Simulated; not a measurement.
Input:

TaS2:
```
TaS2
1.0
    1.66805     0.96305     6.38751
   -1.66805     0.96305     6.38751
    0.00000    -1.92610     6.38751
Ta S
1 2
Direct
  0.16674   0.16674   0.16674
  0.58101   0.58101   0.58101
  0.41924   0.41924   0.41924
```

This is the r²SCAN-relaxed structure.

Problem. All from r²SCAN (plane waves, PAW), unless another level is named. Predict the electronic character.

Solution. metallic (no gap).

Problem. Next, the formation energy from the elements (no fitted shifts)?

Solution. -1194 meV/atom.

Problem. And the density of states at the Fermi level?

Solution. 0.77 states/eV per atom (mean over ±0.08 eV).

Space group R3m. The first step of the workflow began from a Materials Project structure, measured or hypothetical; the Crystallography Open Database copy checked does not list it. It is not the phase usual at ambient conditions (space group No. 164). The r²SCAN relaxation kept the symmetry of its start; its stability against distortions is not shown here. The run is not spin-polarised. A crystal of weakly bound layers computed without a dispersion correction: the cell and the soft elastic constants depend strongly on that. With an odd number of electrons in the cell and no spin polarisation, the count alone makes it a metal. The references are the lowest solids computed at this level, not always the standard phases. Scalar-relativistic: spin–orbit coupling is off unless named, which matters more the heavier the elements.

Potentials: the later of the program's two PAW sets.
